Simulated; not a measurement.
Problem. Monolayer Mo₂CTe₂ (M2XT2 MXene (hcp sites)-type, P-3m1 in the vacuum cell, 5 atoms) is relaxed with DFT-PBE with PAW potentials. What in-plane lattice and thickness result?

Solution. a = 3.271 Å; 6.39 Å between the outermost nuclei.

Electronic character: metallic. Work function: 3.89 eV. Gap with spin–orbit coupling: none. Highest zone-centre frequency: 14.72 THz. Dynamical stability at Γ: no clearly imaginary mode.

The layer was typed in or built on a layer type; whether it exists free-standing was not checked. The PBE relaxation kept the symmetry of its start. No spin polarisation was allowed. As this level gives no gap, phonon frequencies hold no LO–TO term and depend on the k-mesh and smearing (Fermi–Dirac, 0.1 eV here). Scalar-relativistic: spin–orbit coupling is off unless named, which matters more the heavier the elements.

Potentials: the later of the program's two PAW sets.
